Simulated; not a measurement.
Screening note. The energy that a pulse needs to warm a small volume, and the thermal time constant, scale with heat capacity per volume.

α-quartz SiO2 serves as the reference. A cube of 10 nm edge is warmed by 100 K from 300 K, with the heat capacity held at its 300 K value. All rows have a gap.

Computed with a plane-wave PAW program. C_V, highest phonon, zero-point energy, vibrational entropy: LDA, harmonic phonons over the whole zone; volume per atom: LDA, relaxed cell.

Not checked to be the ambient phase: CdI2 (P-3m1, hP9). No claim is made that these are known or stable phases: Ga3AlN4 (Pm, mP8); GaAlN2 (P-4m2, tP4). Spin–orbit coupling is left out unless named. LDA has no dispersion term, so the spacing of layers, chains or molecules in CdI2 (P-3m1, hP9) can be off by several percent.

Model: share of the Dulong–Petit value = C_V/24.94; C per volume = C_V/(0.6022 V); energy = C per volume × edge³ × ΔT, with 1 nm³ = 10⁻²¹ cm³.

| crystal | C_V at 300 K (J/(K·mol of atoms)) | V (Å³/atom) | highest phonon (cm⁻¹) | zero-point energy (meV/atom) | vibrational entropy at 300 K (J/(K·mol of atoms)) | share of 3R (%) | C per volume (J/(K·cm³)) | energy (fJ) |
|---|---|---|---|---|---|---|---|---|
| Ga3AlN4 (Pm, mP8) | 16.9 | 10.84 | 793 | 83 | 14.6 | [?] | [?] | [?] |
| α-quartz SiO2, reference | 14.9 | 12.23 | 1233 | 104 | 14.3 | 60 | 2.023 | 0.20 |
| CdI2 (P-3m1, hP9) | 24.6 | 33.36 | 150 | 15 | 51.4 | [?] | [?] | [?] |
| GaAlN2 (P-4m2, tP4) | 16.3 | 10.64 | 830 | 88 | 13.2 | [?] | [?] | [?] |

### Question
Fill in the missing entries.

### Answer

- Ga3AlN4 (Pm, mP8): share of 3R: 100 × 16.9/24.94 = 68 %; heat capacity per volume: 16.9/(0.6022 × 10.84) = 2.589 J/(K·cm³); energy: 2.589 × 10³ × 100 × 10⁻⁶ = 0.26 fJ.
- GaAlN2 (P-4m2, tP4): share of 3R: 100 × 16.3/24.94 = 65 %; heat capacity per volume: 16.3/(0.6022 × 10.64) = 2.544 J/(K·cm³); energy: 2.544 × 10³ × 100 × 10⁻⁶ = 0.25 fJ.
- CdI2 (P-3m1, hP9): share of 3R: 100 × 24.6/24.94 = 99 %; heat capacity per volume: 24.6/(0.6022 × 33.36) = 1.225 J/(K·cm³); energy: 1.225 × 10³ × 100 × 10⁻⁶ = 0.12 fJ.

Ranking by heat capacity per volume, lowest first: CdI2 (P-3m1, hP9) (1.225 ± 0.066), α-quartz SiO2 (2.023 ± 0.11), GaAlN2 (P-4m2, tP4) (2.544 ± 0.14) ≈ Ga3AlN4 (Pm, mP8) (2.589 ± 0.14). The ± follows from allowances picked for this note (C_V 2 %, volume per atom 4 %, 3 % for the model), carried to first order and added in quadrature; ≈ joins neighbours closer than their two ± added in quadrature. 1 of the 3 others clearly beat the reference on this figure.

Constant-volume harmonic values; C_P is higher, by little in stiff crystals and by several percent in soft ones. Where several phases of a formula are at hand, those over 0.1 eV/atom above the lowest were not drawn (by r²SCAN where it compared them, else by the largest value; a layered or molecular lowest phase counts only with a dispersion term); other phases could lie lower still. The rows are a sample and no shortlist: familiar crystals first, some related and some not, whatever their agreement with measurement; tables with many equal figures were not kept. Limits of the draw: crystals with a gap; no unfamiliar magnets, and cubic perovskites only if shown or known to be stable. As a rule kept out of such tables: 4f compounds, open-shell compounds run without a Hubbard term, cells found unstable in the tests at hand, cells close to a higher symmetry, and runs set to a pressure or over 12 % in volume from the crystal's fullest run.
